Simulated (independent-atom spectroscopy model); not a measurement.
# X-ray reflectivity of PbS / ZrN / Al₂O₃

Model calculation of the specular X-ray reflectivity by Parratt recursion with Névot-Croce roughness and Henke factors; no beam divergence or background; θ is the grazing angle of incidence, not 2θ. Photon energy 8047.8 eV; layers from the top.

```tsv
layer	density (g/cm³)	thickness (nm)	roughness of its top (nm)
PbS	7.17	29.8	0.92
ZrN	7.09	6.59	0.22
Al₂O₃	3.95	substrate	0.38
```

(θ (°), log₁₀ R): (0.080, -0.02), (0.110, -0.03), (0.140, -0.04), (0.170, -0.05), (0.200, -0.06), (0.230, -0.08), (0.260, -0.10), (0.290, -0.14), (0.320, -0.21), (0.350, -0.46), (0.380, -0.76), (0.410, -1.23), (0.440, -1.28), (0.470, -1.35), (0.500, -2.12), (0.530, -1.74), (0.560, -1.76), (0.590, -2.46), (0.620, -2.37), (0.650, -2.13), (0.680, -2.51), (0.710, -3.03), (0.740, -2.62), (0.770, -2.71), (0.800, -3.28), (0.830, -3.10), (0.860, -2.94), (0.890, -3.35), (0.920, -3.90), (0.950, -3.22), (0.980, -3.21), (1.010, -3.90), (1.040, -4.23), (1.070, -3.43), (1.100, -3.46), (1.130, -4.20), (1.160, -4.55), (1.190, -3.75), (1.220, -3.79), (1.250, -4.52)

The reflectivity stays below one half from 0.35° on. Away from its ends the grid shows 7 minima deeper than 0.02 in log₁₀ R, and log₁₀ R is -4.5 at 1.25°.
